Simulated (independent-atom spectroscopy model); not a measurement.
X-ray reflectivity of CeO₂ / Au / Pd / Al₂O₃

Model calculation of the specular X-ray reflectivity by Parratt recursion with Névot-Croce roughness and Henke factors; no beam divergence or background; θ is the grazing angle of incidence, not 2θ. Photon energy 8047.8 eV; layers from the top.

```csv
layer,density (g/cm³),thickness (nm),roughness of its top (nm)
CeO₂,6.71,2.21,0.74
Au,18.18,4.66,0.42
Pd,10.45,4.78,0.78
Al₂O₃,3.95,substrate,0.49
```

```
θ (°)  log₁₀ R
  0.1    -0.02
 0.15    -0.04
  0.2    -0.05
 0.25    -0.07
  0.3    -0.09
 0.35    -0.12
  0.4    -0.17
 0.45    -0.24
  0.5    -0.38
 0.55    -0.61
  0.6    -0.96
 0.65    -1.32
  0.7    -1.56
 0.75    -1.69
  0.8    -1.84
 0.85    -2.06
  0.9    -2.34
 0.95    -2.69
    1    -3.16
 1.05    -3.85
  1.1    -4.17
 1.15    -3.60
  1.2    -3.30
 1.25    -3.17
  1.3    -3.16
 1.35    -3.26
  1.4    -3.46
 1.45    -3.74
  1.5    -3.92
 1.55    -3.83
  1.6    -3.66
 1.65    -3.57
  1.7    -3.57
 1.75    -3.67
  1.8    -3.86
 1.85    -4.16
  1.9    -4.58
 1.95    -4.85
    2    -4.65
 2.05    -4.44
  2.1    -4.35
 2.15    -4.36
  2.2    -4.46
 2.25    -4.65
  2.3    -4.93
 2.35    -5.25
  2.4    -5.42
 2.45    -5.31
  2.5    -5.17
 2.55    -5.10
```

The reflectivity stays below one half from 0.5° on. Away from its ends the grid shows 4 minima deeper than 0.02 in log₁₀ R, and log₁₀ R is -5.1 at 2.55°.
